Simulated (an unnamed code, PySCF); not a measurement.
Name substances whose values fall in all of these windows: mean static polarisability 18 to 24 bohr³ (PBE/def2-TZVPD, PySCF); atomisation energy 380 to 550 kcal/mol (CCSD(T)/CBS(cc-pVQZ,cc-pV5Z) + [CCSDT(Q) - CCSD(T)]/cc-pVDZ + core + X2C, the unnamed code); highest occupied level -13 to -9.7 eV (r2SCAN/def2-TZVPD, PySCF).

Several could match; the one computed here: 

```json
[
 {"substance": "CF4 (SMILES FC(F)(F)F)", "mean static polarisability": "20.6 bohr³", "atomisation energy": "479.1 kcal/mol", "highest occupied level": "-10.96 eV", "conditions": "gas phase, geometry B3LYP-D3(BJ)/def2-SVP; electronic, to ground-state atoms. No spin-orbit coupling"}
]
```

Stability and synthesis are not judged here.
